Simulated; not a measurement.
YbSi2Rh2 in space group I4/mmm (No. 139; Yb on 2a, Si on 4e, Rh on 4d) at seven volumes, LDA in a plane-wave PAW code, shape and atoms relaxed at each. One row is withheld.

```
V (Å³/atom)  P (GPa)
-----------  -------
14.170         19.09
14.637         11.58
15.104          5.27
15.571          0.00
16.038         -4.40
16.505             ?
16.972        -10.98
```

Fit the shown pressures and predict the withheld one.

P = (3/2)B₀(x^(7/2) − x^(5/2))[1 + (3/4)(B′ − 4)(x − 1)] with x = (V₀/V)^(2/3). Least squares on the six rows gives V₀ = 15.572 Å³/atom, B₀ = 159 GPa, B′ = 5.11. At V = 16.505, x = 0.9620 and P = -7.98 GPa. The run itself gave -8.03 GPa.

The workflow started from a Materials Project entry (that database holds measured and hypothetical structures alike); the Crystallography Open Database copy checked does not list it. Whether it is the stable phase at ambient conditions was not checked. Symmetry was held in the LDA relaxation; whether a distortion lowers the energy is not shown. No spin polarisation was allowed. The 4f shell is in the valence. No Hubbard U is applied. Scalar-relativistic: spin–orbit coupling is off unless named, which matters more the heavier the elements.

Potentials: the later of the program's two PAW sets.
